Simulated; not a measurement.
Input file for the program:

Input:
```yaml
crystal:
  lattice:
    - [2.54404384, 0.0, 0.0]
    - [-1.27202192, 2.2032065938, 0.0]
    - [0.0, 0.0, 4.2078588092]
  atoms:
    - { symbol: B, position: [0.6666666667, 0.3333333333, 0.0001598423] }
    - { symbol: B, position: [0.3333333333, 0.6666666667, 0.5001598423] }
    - { symbol: N, position: [0.6666666667, 0.3333333333, 0.3748401577] }
    - { symbol: N, position: [0.3333333333, 0.6666666667, 0.8748401577] }
kpoints:
  mp_grid: { grid: [12, 12, 7] }
hamiltonian:
  xc: r2scan
  pseudopotentials: { kind: paw }
scf:
  occupations: { method: gaussian, width: 0.01 }
relax:
  f_tol: 0.01
  max_steps: 60
  cell: { stress_tol: 0.03 }
output: { eigenvalues: true }
```

Output (shortened):

```
Pseudopotential: B, paw, valence charge 3
Pseudopotential: N, paw, valence charge 5
Functional definition: r2SCAN
Crystal: 4 atoms, lattice volume = 23.585 Å³
Basis set: ecut = 500 eV, 591 PW (Γ), exchange–correlation on 80×80×128 points (64 copies of the dense FFT grid, shifted against one another)
Bands: 12, of which v1, the nominal top of the filled ones, is band 8 counted from 1 (7 counted from 0)
Symmetry: 12 space group operations
Space group: P63mc (ITA 186), of the structure as read, at distance tolerance 2.9e-5 Å
k-points: 76 of 1008 (time reversal used)
SCF iter   1: F=—  HF=-1087.747414 eV  |F-HF|=—  |Δ(HF+E_count)|=         —  Δρ=1.03e-2  dr2=1.64e-2  dr2_τ=6.48e-1  ethr=1.77e-3  ⟨swp⟩=5.7  Hψ=5544  notcnv=0
preconditioner: auto → none
SCF iter   2: F=—  HF=-1087.935757 eV  |F-HF|=—  |Δ(HF+E_count)|=   1.88e-1  Δρ=6.42e-3  dr2=3.87e-3  dr2_τ=2.50e-4  ethr=1.02e-4  ⟨swp⟩=3.0  Hψ=2686  notcnv=0
SCF iter   3: F=—  HF=-1087.936162 eV  |F-HF|=—  |Δ(HF+E_count)|=   4.05e-4  Δρ=4.45e-4  dr2=2.12e-5  dr2_τ=3.92e-5  ethr=2.42e-5  ⟨swp⟩=3.0  Hψ=1806  notcnv=0
SCF iter   4: F=—  HF=-1087.936181 eV  |F-HF|=—  |Δ(HF+E_count)|=   1.91e-5  Δρ=9.88e-5  dr2=8.02e-7  dr2_τ=1.08e-7  ethr=1.32e-7  ⟨swp⟩=2.6  Hψ=1549  notcnv=0
SCF iter   5: F=—  HF=-1087.936182 eV  |F-HF|=—  |Δ(HF+E_count)|=   5.60e-7  Δρ=2.86e-5  dr2=1.57e-7  dr2_τ=1.04e-8  ethr=5.01e-9  ⟨swp⟩=2.1  Hψ=1447  notcnv=0
SCF iter   6: F=-1087.936182 eV  HF=-1087.936182 eV  |F-HF|=3.14e-9  |Δ(HF+E_count)|=   1.66e-8  Δρ=9.13e-6  dr2=1.10e-8  dr2_τ=8.86e-10  ethr=6.25e-10  ⟨swp⟩=4.0  Hψ=3032  notcnv=0
SCF 1 converged in 6 iterations: F = -1087.936182 eV  dr2 = 1.10e-8
relax step   1: F+E_penalty+E_count = -1087.93618191 eV  Δ(F+E_penalty+E_count) = +0.000e0 eV  max|allowed force component| = 7.884e-3 eV/Å  Δτ_max = 0.0000 Å  P = -0.029 GPa  Ω = 23.585 Å³  (6 SCF iters, dr2 threshold 1.00e-7 eV, accepted)
Crystal: 4 atoms, lattice volume = 23.584 Å³
iter 1 solved again at ethr=7.92e-10 eV; its pass at ethr=3.10e-3 eV (dr2=1.27e-7 eV) is discarded
SCF iter   1: F=—  HF=-1087.936184 eV  |F-HF|=—  |Δ(HF+E_count)|=         —  Δρ=2.95e-5  dr2=9.47e-8  dr2_τ=4.39e-7  ethr=7.92e-10  ⟨swp⟩=2.3  Hψ=6725  notcnv=0
preconditioner: auto → none
SCF iter   2: F=—  HF=-1087.936184 eV  |F-HF|=—  |Δ(HF+E_count)|=   7.09e-8  Δρ=1.38e-5  dr2=1.70e-8  dr2_τ=7.67e-10  ethr=5.92e-10  ⟨swp⟩=2.2  Hψ=1532  notcnv=0
SCF iter   3: F=-1087.936184 eV  HF=-1087.936184 eV  |F-HF|=6.82e-13  |Δ(HF+E_count)|=   1.41e-9  Δρ=1.91e-6  dr2=3.41e-10  dr2_τ=5.59e-11  ethr=1.51e-11  ⟨swp⟩=3.0  Hψ=3654  notcnv=0
SCF 2 converged in 3 iterations: F = -1087.936184 eV  dr2 = 3.41e-10
relax step   2: F+E_penalty+E_count = -1087.93618406 eV  Δ(F+E_penalty+E_count) = -2.154e-6 eV  max|allowed force component| = 3.424e-3 eV/Å  Δτ_max = 0.0001 Å  P = -0.012 GPa  Ω = 23.584 Å³  energy of the carried Pulay correction = +4.822e-7 eV  (3 SCF …
Crystal: 4 atoms, lattice volume = 23.583 Å³
iter 1 solved again at ethr=3.84e-9 eV; its pass at ethr=3.10e-3 eV (dr2=6.15e-7 eV) is discarded
SCF iter   1: F=—  HF=-1087.936186 eV  |F-HF|=—  |Δ(HF+E_count)|=         —  Δρ=6.07e-5  dr2=5.43e-7  dr2_τ=9.20e-7  ethr=3.84e-9  ⟨swp⟩=2.1  Hψ=6536  notcnv=0
preconditioner: auto → none
SCF iter   2: F=—  HF=-1087.936186 eV  |F-HF|=—  |Δ(HF+E_count)|=   4.78e-8  Δρ=2.71e-5  dr2=8.78e-8  dr2_τ=3.28e-9  ethr=3.39e-9  ⟨swp⟩=2.0  Hψ=1512  notcnv=0
SCF iter   3: F=-1087.936186 eV  HF=-1087.936186 eV  |F-HF|=1.44e-9  |Δ(HF+E_count)|=   1.12e-8  Δρ=5.02e-6  dr2=3.39e-9  dr2_τ=8.64e-10  ethr=1.20e-10  ⟨swp⟩=4.1  Hψ=3052  notcnv=0
SCF 3 converged in 3 iterations: F = -1087.936186 eV  dr2 = 3.39e-9
relax step   3: F+E_penalty+E_count = -1087.93618585 eV  Δ(F+E_penalty+E_count) = -1.789e-6 eV  max|allowed force component| = 7.901e-4 eV/Å  Δτ_max = 0.0001 Å  P = +0.013 GPa  Ω = 23.583 Å³  energy of the carried Pulay correction = +1.213e-6 eV  (3 SCF …
Crystal: 4 atoms, lattice volume = 23.583 Å³
iter 1 solved again at ethr=1.98e-10 eV; its pass at ethr=3.10e-3 eV (dr2=3.16e-8 eV) is discarded
SCF iter   1: F=—  HF=-1087.936186 eV  |F-HF|=—  |Δ(HF+E_count)|=         —  Δρ=1.26e-5  dr2=2.80e-8  dr2_τ=4.81e-8  ethr=1.98e-10  ⟨swp⟩=2.0  Hψ=6514  notcnv=0
preconditioner: auto → none
SCF iter   2: F=—  HF=-1087.936186 eV  |F-HF|=—  |Δ(HF+E_count)|=   1.13e-8  Δρ=5.25e-6  dr2=4.41e-9  dr2_τ=1.33e-10  ethr=1.75e-10  ⟨swp⟩=2.1  Hψ=1527  notcnv=0
SCF iter   3: F=-1087.936186 eV  HF=-1087.936186 eV  |F-HF|=5.46e-12  |Δ(HF+E_count)|=   1.15e-9  Δρ=5.12e-7  dr2=3.34e-11  dr2_τ=1.42e-11  ethr=2.04e-11  ⟨swp⟩=4.1  Hψ=3016  notcnv=0
SCF 4 converged in 3 iterations: F = -1087.936186 eV  dr2 = 3.34e-11
relax step   4: F+E_penalty+E_count = -1087.93618559 eV  Δ(F+E_penalty+E_count) = +2.682e-7 eV  max|allowed force component| = 1.034e-5 eV/Å  Δτ_max = 0.0000 Å  P = -0.001 GPa  Ω = 23.583 Å³  energy of the carried Pulay correction = +8.254e-7 eV  (3 SCF …
Crystal: 4 atoms, lattice volume = 23.583 Å³
iter 1 solved again at ethr=3.01e-8 eV; its pass at ethr=3.10e-3 eV (dr2=4.82e-6 eV) is discarded
SCF iter   1: F=—  HF=-1087.936185 eV  |F-HF|=—  |Δ(HF+E_count)|=         —  Δρ=7.06e-7  dr2=5.47e-11  dr2_τ=2.33e-11  ethr=3.01e-8  ⟨swp⟩=3.1  Hψ=8171  notcnv=0
preconditioner: auto → none
SCF iter   2: F=—  HF=-1087.936185 eV  |F-HF|=—  |Δ(HF+E_count)|=   1.95e-7  Δρ=3.46e-7  dr2=1.10e-11  dr2_τ=4.86e-12  ethr=1.00e-12  ⟨swp⟩=5.1  Hψ=5545  notcnv=0
SCF iter   3: F=-1087.936185 eV  HF=-1087.936185 eV  |F-HF|=2.05e-12  |Δ(HF+E_count)|=  2.73e-12  Δρ=1.59e-7  dr2=1.47e-12  dr2_τ=3.59e-13  ethr=1.00e-12  ⟨swp⟩=4.0  Hψ=3837  notcnv=0
SCF 5 converged in 3 iterations: F = -1087.936185 eV  dr2 = 1.47e-12
relax step   5: F+E_penalty+E_count = -1087.93618459 eV  Δ(F+E_penalty+E_count) = +9.972e-7 eV  max|allowed force component| = 1.292e-5 eV/Å  Δτ_max = 0.0000 Å  P = -0.001 GPa  Ω = 23.583 Å³  stress off target by 1.20e-3 GPa  SCF on the basis re-selected at …
basis re-selected at this cell: Δ(F+E_penalty+E_count) = +9.972e-7 eV, ΔP = +0.000 GPa vs the last step
the relaxation is at rest under the 12 symmetry operations that the run kept from its start: a minimum is not shown …
SCF converged after 3 iterations
Stability not checked: this state was not tested for a lower state beside it, because too few of the mixer's solves of this state at the end of the SCF gave a …
Free energy (F): -1087.936185 eV
Harris-Foulkes:  -1087.936185 eV  (|F-HF|=2.05e-12)
Internal energy: -1087.936185 eV  (E = F + TS)
E sigma→0 (E₀):  -1087.936185 eV
Fermi energy:    14.074485 eV
--- Per-component energies (eV) ---
  E_band       = 44.225946
  E_kinetic    = 372.201400
  E_local      = -351.988422  (includes V_loc(G=0)·N_el)
  E_nonlocal   = 111.776905
  E_hartree    = 100.087521
  E_xc         = -184.708019
  E_vxc        = -255.648737  (∫ρ·V_xc dr)
  E_paw        = -418.941853  (= ΣΔE_a)
  E_vpaw       = -46.290807  (= ΣTr[D̂ρ^β])
  E_aug_tail   = 0.000040  (compensation charges beyond the density's cutoff)
  E_vtau       = 14.000523  (kinetic-family band-sum trace: ∫τ·v_τ [+ j·A + Jᵃ·Aᵃ] dr)
  E_ewald      = -716.267744
  E_core_change = -0.096013  (= ΣΔE_core)
  E_smearing   =  0.000000  (= −TS)
  E_closure    = 0.000000  (closes the sum)
  Σ components = -1087.936185   (vs F -1087.936185, Δ=0.00e0)
  [band-id]    e_kinetic+e_local+e_nonlocal+2·e_hartree+e_vxc+e_vpaw+e_augmentation_tail+e_vtau = 44.225944   (vs E_band 44.225946, Δ=-2.35e-6)
--- Forces (eV/Å), atoms counted from 1 ---
  atom   1  B      0.00000000     0.00000000    -0.00000907
  atom   2  B      0.00000000     0.00000000    -0.00000907
  atom   3  N      0.00000000     0.00000000     0.00001677
  atom   4  N      0.00000000     0.00000000     0.00001677
  max |Σ_I F_I| component: 1.54e-5 eV/Å
--- Stress (GPa, compression-positive) ---
       -0.000950       0.000000       0.000000
        0.000000      -0.000950       0.000000
        0.000000       0.000000      -0.001201
  P = ⅓ Tr σ = -0.0010 GPa (-0.010 kbar)
--- Band table (eV; the first three rows and the last of 76) ---
  k-point 0: bands = ["-10.2906", "-6.0532", "-0.1249", "8.9914", "8.9914", "10.9280", "11.1982", "11.1982", "20.3140", "20.3140", "20.5351", "21.4027"]
  k-point 1: bands = ["-10.1638", "-6.4797", "0.5287", "9.0817", "9.0817", "10.2237", "11.0627", "11.0627", "20.4649", "20.4649", "20.8578", "21.4068"]
  k-point 2: bands = ["-9.7871", "-7.3914", "2.1097", "8.5011", "9.3428", "9.3428", "10.7028", "10.7028", "20.8939", "20.8939", "21.3037", "21.4202"]
  k-point 75: bands = ["-4.7320", "-4.7320", "2.0244", "2.0244", "2.8306", "3.6414", "7.9467", "7.9467", "21.0683", "21.3956", "21.3956", "23.2294"]
--- Relaxed structure (4 steps of the walk, 4 accepted, 1 SCFs on fresh bases) ---
  F+E_penalty+E_count = -1087.93618459 eV   max|allowed force component| = 1.292e-5 eV/Å   (the final SCF, on the basis selected at the relaxed cell)
  cell:  # Å, volume = 23.5834 Å³
    - [2.5439723364400497, 0.0, 0.0]
    - [-1.2719861682200249, 2.2031446698819357, 0.0]
    - [0.0, 0.0, 4.207757042674202]
  atoms:
    - { symbol: B, position: [0.6666666666666666, 0.3333333333333333, 0.00020011947588298215] }
    - { symbol: B, position: [0.3333333333333333, 0.6666666666666666, 0.500200119475883] }
    - { symbol: N, position: [0.6666666666666666, 0.3333333333333333, 0.374799880524117] }
    - { symbol: N, position: [0.3333333333333333, 0.6666666666666666, 0.8747998805241171] }
```

Cost: roughly 24 core-seconds on shared cores.

Space group P6_3mc (wurtzite). The cell was relaxed with r²SCAN under the symmetry of its start.

Potentials: the later of the program's two PAW sets.

The program is a plane-wave DFT code.
